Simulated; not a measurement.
TaS₂:
```xyz
39
Lattice="11.9974 0.0000 0.0000 -5.9987 10.3900 0.0000 0.0000 0.0000 6.0506" Properties=species:S:1:pos:R:3 pbc="T T T"
Ta     0.0000     0.0000     0.0000
S      0.4439     1.8178     1.6355
S      1.7962     0.5245     4.4151
Ta    -0.8816     3.0130     6.0477
S     -0.5244     5.0495     1.4624
S      0.9032     3.6738     4.4389
Ta    -1.9739     6.5735     6.0485
S     -1.3635     8.3194     1.4624
S      0.0000     6.9267     4.5767
Ta    -2.9485     9.6470     6.0477
S      3.6332     1.0547     1.6117
S     -0.9453    10.1011     4.5905
Ta     2.1686     2.2700     0.0029
S      2.7769     4.2319     1.4601
S      4.1109     2.9789     4.5882
Ta     1.2928     5.3938     6.0485
S      1.8878     7.4111     1.4624
S      3.2218     6.1581     4.5905
Ta     0.6811     8.8127     6.0485
S      6.9440     0.2889     1.4601
S      2.3655     9.3354     4.4389
Ta     5.3176     1.5773     0.0021
S      5.9987     3.4633     1.4739
S      7.3621     2.0707     4.5882
Ta     4.7059     4.9962     0.0021
S      5.0954     6.7162     1.6117
S      6.5230     5.3405     4.5882
Ta     3.8301     8.1200     6.0477
S      4.2025     9.8655     1.6355
S      5.5548     8.5722     4.4151
Ta     8.9472     0.7430     0.0029
S      9.2674     2.6191     1.6117
S     10.6450     1.2933     4.4151
Ta     7.9726     3.8165     0.0021
S      8.2752     5.8692     1.4601
S     -2.2765     4.5208     4.5905
Ta     6.8803     7.3770     0.0029
S     -4.6464     9.0967     1.6355
S     -3.2687     7.7709     4.4389
```

Relaxed with PBEsol. Special points in fractions of this cell's reciprocal vectors: Γ (0.000, 0.000, 0.000); M (0.500, 0.000, 0.000); K (0.333, 0.333, 0.000); A (0.000, 0.000, 0.500); L (0.500, 0.000, 0.500); H (0.333, 0.333, 0.500); H2 (0.333, 0.333, -0.500).

Question: List the band energies nearest the Fermi level at these points for plane-wave PAW PBEsol with spin–orbit coupling.

Answer: In eV from the Fermi level; about four levels below and three above (degenerate sets whole), none deeper than 8.9 eV; points with the same levels are listed once.

| k | below | above |
|---|---|---|
| Γ | -0.44 -0.44 -0.38 -0.38 | 0.24 0.24 0.28 0.28 0.28 0.28 |
| M | -0.41 -0.41 -0.36 -0.36 | 0.10 0.10 0.29 0.29 |
| K | -0.39 -0.39 -0.37 -0.37 | 0.12 0.12 0.16 0.16 |
| A | -0.46 -0.46 -0.45 -0.45 | 0.10 0.10 0.11 0.11 0.11 0.11 |
| L | -0.33 -0.33 -0.28 -0.28 | 0.09 0.09 0.25 0.25 0.26 0.26 |
| H | -0.40 -0.40 -0.38 -0.38 | 0.19 0.19 0.24 0.24 |

Space group P-3. The start of the workflow was typed in or built on a structure type; neither database checked (COD, Materials Project) lists it. COD files the formula under space group No. 42, 164, 166, 194. Its standing as an ambient phase is unchecked. Symmetry was held in the PBEsol relaxation; its stability against distortions is not shown here. The workflow began spin-polarised and lost its moments. A crystal of weakly bound layers computed without a dispersion correction: the cell and the soft elastic constants depend strongly on that.

Potentials: the later of the program's two PAW sets.
